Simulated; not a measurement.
PbS (rock salt)

```yaml
crystal:
  lattice:
    - [0.00000, 5.84567, 5.84567]
    - [2.92284, 0.00000, 2.92284]
    - [2.92284, 2.92284, 0.00000]
  atoms:
    - { symbol: Pb, position: [0.00000, 0.00000, 0.00000] }
    - { symbol: Pb, position: [0.50000, 0.00000, 0.00000] }
    - { symbol: S, position: [0.25000, 0.50000, 0.50000] }
    - { symbol: S, position: [0.75000, 0.50000, 0.50000] }
```

The atoms are displaced by Q × the pattern below (from a DFPT mode at L = (0.5, 0.0, 0.0), largest move 1; Q in Å), at fixed cell. (q is in reciprocal vectors of the primitive cell; the cell shown is doubled to hold the pattern.)

| atom | x | y | z |
|---|---|---|---|
| S3 | -0.577 | 0.577 | 0.577 |
| S4 | 0.577 | -0.577 | -0.577 |

Atoms not listed stay in place.

Level of theory: LDA (plane waves to 420 eV, PAW, scalar-relativistic). k mesh 7×14×14 (Γ-centred), Fermi-Dirac smearing 0.05 eV. E stands for the smeared free energy. PbS was relaxed with its symmetry unable to fall. Spin-orbit coupling is left out, though Pb is heavy. The relaxation of PbS began in Pnma and ended in this group. The zero of ΔE is the undisplaced structure.

```
Q (Å)   ΔE (meV/cell)
------  -------------
-0.180          214.8
-0.150          149.5
-0.120           95.9
-0.090           54.0
-0.060       withheld
-0.030            6.0
0.000             0.0
0.030             6.0
0.060        withheld
0.090            54.0
0.120            95.9
0.150           149.5
0.180           214.8
```

**Question.** Fit an even polynomial form (powers 2, 4) to the given rows and predict ΔE at Q = 0.060.

**Answer.** Least squares on the 11 given rows: ΔE = (6681)·Q² + (-1585)·Q⁴, in meV/cell with Q in Å; root-mean-square residual 0.01 meV/cell. At 0.060 the fit gives 24.0 meV/cell; the calculation gives 24.0 meV/cell, the same to the digits shown. The quadratic term alone would give 24.1 meV/cell.

(A displaced cell: forces are minus the slopes of the energy, force constants its curvatures, and phonons follow from these.)
